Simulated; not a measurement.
# ZrTa, first-principles data

ZrTa:
Space group Pm-3m (No. 221); a = b = c = 3.4350 Å, α = β = γ = 90.00°

| atom | site | symmetry | x | y | z |
|---|---|---|---|---|---|
| Ta | 1a | m-3m | 0.0000 | 0.0000 | 0.0000 |
| Zr | 1b | m-3m | 0.5000 | 0.5000 | 0.5000 |

Space group Pm-3m (No. 221), CsCl type; conventional cell a = b = c = 3.4350 Å, α = β = γ = 90.00°.

Method: plane-wave PAW r²SCAN. Geometry: relaxed at this level of theory. Other levels are named where they apply.

### Cell and energy

```json
{
 "volume_per_atom": "20.27 Å³",
 "density": "11.15 g/cm³",
 "Formation energy from the elements (no fitted shifts)": "0.24 eV/atom"
}
```

### Electronic structure

```json
{
  "electronic_character": "metallic (no gap)",
  "Density of states at the Fermi level": "2.1 states/eV per atom (mean over ±0.08 eV)",
  "Gap with spin–orbit coupling": "none (metallic)"
}
```

### Mechanics

```json
{
 "Bulk modulus (Birch–Murnaghan fit)": "134 GPa",
 "Pressure derivative B′": "3.3",
 "Elastic constants (relaxed ions, GPa)": "C11 = 148, C12 = 126, C44 = 43.4",
 "mechanical_stability": "stable (all eigenvalues of C positive)",
 "hill_bulk_and_shear_moduli": "134 and 25.2 GPa",
 "Young's modulus": "71.0 GPa",
 "Poisson's ratio": "0.41",
 "debye_temperature_from_the_elastic_constants": "186 K"
}
```

### Charges

```json
{
  "bader_charges": "Ta -0.83, Zr +0.83 e"
}
```

The start of the workflow was typed in or built on a structure type; neither database checked (COD, Materials Project) lists it. Whether it is the stable phase at ambient conditions was not checked. Symmetry was held in the r²SCAN relaxation; its stability against distortions is not shown here. No spin polarisation was allowed. Its formation energy is positive at this level, so this ordered cell is unstable against separation into bcc Ta and hcp Zr (static energies, without temperature). As this level gives no gap, shear constants depend on the k-mesh and smearing (Fermi–Dirac, 0.1 eV here). The references are the lowest solids computed at this level, not always the standard phases. Scalar-relativistic: spin–orbit coupling is off unless named, which matters more the heavier the elements.

Potentials: the earlier of the program's two PAW sets. The files were generated under PBE; for other functionals the program regenerates the frozen cores, and for LDA and PBEsol the local potential too.
